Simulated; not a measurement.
V2O3 (corundum, R-3c) at seven volumes, DFT-PBE with PAW potentials, shape and atoms relaxed at each. One row is withheld.

```csv
V (Å³/atom),P (GPa)
8.852,26.26
9.144,16.08
9.436,7.41
9.728,0.02
10.020,?
10.311,-11.56
10.603,-15.90
```

Problem. Fit the shown pressures and predict the withheld one.

Solution. Third-order Birch–Murnaghan: P = (3/2)B₀(x^(7/2) − x^(5/2))[1 + (3/4)(B′ − 4)(x − 1)] with x = (V₀/V)^(2/3). Least squares on the six rows gives V₀ = 9.729 Å³/atom, B₀ = 225.0 GPa, B′ = 4.48. At V = 10.020, x = 0.9805 and P = -6.21 GPa. The run itself gave -6.27 GPa.

The PBE relaxation kept the symmetry of its start. The runs were started ferromagnetic, but the moments vanished at every volume except the largest, where some magnetism returned. The curve is thus essentially that of non-magnetic V2O3, which is not a proven ground state: a magnetic state with larger moments could lie lower and have a larger volume. No Hubbard U is applied.

Potentials: the later of the program's two PAW sets.
